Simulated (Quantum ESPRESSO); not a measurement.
```xyz
8
Lattice="3.8698 0.0000 0.0000 -1.9349 3.3514 0.0000 0.0000 0.0000 9.8098" Properties=species:S:1:pos:R:3 pbc="T T T"
Ca     0.0000     2.2343     0.0007
Ca     1.9349     1.1171     4.9056
H      0.0000     0.0000     1.6377
H      0.0000     0.0000     6.5426
Cl     0.0000     2.2343     3.1065
Cl     1.9349     1.1171     8.0114
O      0.0000     0.0000     0.6682
O      0.0000     0.0000     5.5732
```
The geometry is a computed Materials Project entry, not a measured one. It is CaHClO in P6₃mc; whether this form has been observed was not checked. Stability against distortions was not tested. Forces on the atoms reach 0.34 eV/Å at this level.

With PBE (a modified build of Quantum ESPRESSO; gradients by PAW reconstruction on its ground state; JTH PAW datasets, 30 Ha):

| quantity | PBE |
|---|---|
| Vzz Ca (a.u.) | 0.398 |
| Vzz O (a.u.) | 1.175 |

Cores are frozen. Against all-electron runs on small test molecules, this scheme's |Vzz| missed by −3 to +1 % on H, −3 to −9 % on Cl, −2 to +6 % on O. Ca had no test against all-electron runs.

Task: What does the LDA, on its own JTH datasets and the same geometry, give?

Result: 
```tsv
quantity	LDA	LDA − PBE
Vzz Ca (a.u.)	0.410	+0.013
Vzz O (a.u.)	1.084	-0.091
```

As single numbers, gradients under 0.02 a.u. lie near what cutoff and mesh leave (some 0.003 a.u. in our sweeps).
